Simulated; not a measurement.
## PaRe, relaxed from a CuAu-type start to space group Pm-3m (read at 0.02 Å)

Computed with an electronic-structure code (plane waves, PAW, 420 eV cutoff): PBE+U (U_eff = 3 eV on Pa 5f), scalar-relativistic, collinear spin, Γ-centred 6×6×6 mesh, 0.05 eV Gaussian smearing; PAW files: the program's generated set soft_2.

```yaml
crystal:
  lattice:
    - [3.48124, 0.00000, 0.00000]
    - [0.00000, 3.48124, 0.00000]
    - [0.00000, 0.00000, 3.48177]
  atoms:
    - { symbol: Pa, position: [0.00000, 0.00000, 0.00000] }
    - { symbol: Re, position: [0.50000, 0.50000, 0.50000] }
```

This is a trial structure made by placing the elements on a prototype's sites, so it needn't be the stable form.

Starting moments: Pa 0.05 μB on each such atom, all parallel.

The open shells were started in several ways at this geometry:
- carried from the relaxation
- from atoms, symmetry kept, no search for lower states
- from atoms, default search
- from atoms, wider search

Do they end in different states?

No. All 4 end within 0.5 meV/atom, with a gap of zero (metallic), spin moments none and occupations Pa1 up: 0.06 0.06 0.06 0.10 0.10 0.10 0.17; Pa1 down: 0.06 0.06 0.06 0.10 0.10 0.10 0.17.

Scalar-relativistic only: spin–orbit splittings of the heavy atoms' levels are missing. A U this large suits oxides and halides; in a less ionic compound it may overlocalise the f shell and swell the cell. The k-mesh is coarse, so small energy differences aren't converged.

Timing: 5 of the runs behind this (inputs of 2 atoms) needed 7.4 to 38 s of wall time each (median 10 s), on 2 threads (processor not recorded). The program was a development build.
